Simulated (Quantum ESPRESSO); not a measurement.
```
CELL_PARAMETERS angstrom
      2.40127     1.38637     4.15377
     -2.40127     1.38637     4.15377
      0.00000    -2.77274     4.15377
ATOMIC_POSITIONS crystal
  Li 0.50000 0.50000 0.50000
  P  0.00000 0.00000 0.00000
  F  0.67687 0.87323 0.22427
  F  0.32313 0.12677 0.77573
  F  0.22427 0.67687 0.87323
  F  0.77573 0.32313 0.12677
  F  0.87323 0.22427 0.67687
  F  0.12677 0.77573 0.32313
```
The cell was made here from a computed Materials Project entry: F3 and its equivalents moved by 0.04 Å along (0.77, -0.63, -0.13), space group kept. The parent is LiPF6 in R-3; whether this form has been observed was not checked. Stability against distortions was not tested.

A lattice sum over point charges, one formal value an element (Li +1, P +5, F -1), with no Sternheimer factor, costs far less than a self-consistent run. Taken along the main axis of each site's self-consistent tensor, it gives:

```json
[
 {"site": "F (atoms 3, 4, 5, 6, 7, 8)", "V along that axis, point charges (a.u.)": "0.331"}
]
```

Question: How do the values of PBE PAW (JTH datasets; density from pw.x of a modified build of Quantum ESPRESSO, gradients reconstructed from it by a script) compare?

Answer: 
| site | Vzz, PAW (a.u.) | PAW over point charges |
|---|---|---|
| F | 2.116 | 6.4 |
  Cores are frozen. Against all-electron runs on small test molecules, this scheme's |Vzz| missed by −6 to +4 % (−29 % in KF) on F.
